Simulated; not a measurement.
The relaxed structure here is a generated cell of WS2: the first start was made by placing the elements on the sites of a structure type, and the end was not matched to a known phase here, so it may be hypothetical. Known forms of WS2 include space group No. 194.

One stationary structure of WS₂. Computed with r2SCAN (plane waves to 500 eV, PAW, scalar-relativistic).

```cif
data_S4W2
_chemical_formula_sum 'S4 W2'
_space_group_name_H-M_alt 'P 1'
_space_group_IT_number 1
_cell_length_a 4.95862
_cell_length_b 4.95862
_cell_length_c 4.95862
_cell_angle_alpha 108.879
_cell_angle_beta 108.879
_cell_angle_gamma 110.662
loop_
_space_group_symop_operation_xyz
  'x, y, z'
loop_
_atom_site_label
_atom_site_type_symbol
_atom_site_fract_x
_atom_site_fract_y
_atom_site_fract_z
_atom_site_occupancy
S1 S 0.17300 0.67300 0.84601 1
S2 S 0.32700 0.17300 0.50000 1
S3 S 0.67300 0.82700 0.50000 1
S4 S 0.82700 0.32700 0.15399 1
W1 W 0.75000 0.75000 0.00000 1
W2 W 0.25000 0.25000 0.00000 1
```

### Question
Find the space group and the Wyckoff positions (tolerance 0.01 Å).

### Answer
Space group I4/mcm (No. 140); a = 5.767 Å, b = 5.767 Å, c = 5.641 Å, α = 90.00°, β = 90.00°, γ = 90.00°

```json
[
 {"atom": "S", "site": "8h", "symmetry": "m.2m", "x": "0.1730", "y": "0.3270", "z": "0.0000"},
 {"atom": "W", "site": "4a", "symmetry": "422", "x": "0.0000", "y": "0.0000", "z": "0.2500"}
]
```

### Question
Give the shortest distances between elements (the closest pairs, up to four, under 3.6 Å).

### Answer
S–W 2.56 Å; W–W 2.82 Å; S–S 2.82 Å.

The volume per atom is 15.64 Å³ and the band gap comes out as no gap (metallic). The density of states at the Fermi level comes out as about 0.76 states/eV/atom (0.05 eV Fermi–Dirac broadening, 12×12×12 k-mesh).

No spin polarisation in the result.

The run could not lose the symmetry of its start: the end is stationary, and may be a saddle point rather than a minimum.
